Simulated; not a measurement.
Values for one crystal, relaxed and computed with PBE in a plane-wave PAW code; other levels are named.

```yaml
volume_per_atom: 12.55 Å³
band_gap: 3.15 eV (indirect)
valence_band_maximum: at H
Formation energy from the elements (no fitted shifts): -1.40 eV/atom
hole_effective_mass: 3.9, 3.9, 14 mₑ (principal values)
electron_effective_mass: 0.26, 0.26, 0.42 mₑ (principal values)
conduction_band_minimum: at Γ
```

**Question.** Which compound is it?
A. TaNO, P2_1 (Pearson symbol mP12)
B. ScAlN2, P3m1 (Sc on 1b, N on 1b, Al on 1c, N on 1c)
C. AlP, P6_222 (Al on 3d, P on 3c)
D. AlN, rock salt

**Answer.** B, ScAlN2, P3m1 (Sc on 1b, N on 1b, Al on 1c, N on 1c)

The start of the workflow was typed in or built on a structure type; neither database checked (COD, Materials Project) lists it. Whether it is the stable phase at ambient conditions was not checked. The cell was relaxed with PBE under the symmetry of its start; whether a distortion lowers the energy is not shown. The run is not spin-polarised. The references are the lowest solids computed at this level, not always the standard phases (solids in place of the gases).

Potentials: the earlier of the program's two PAW sets.
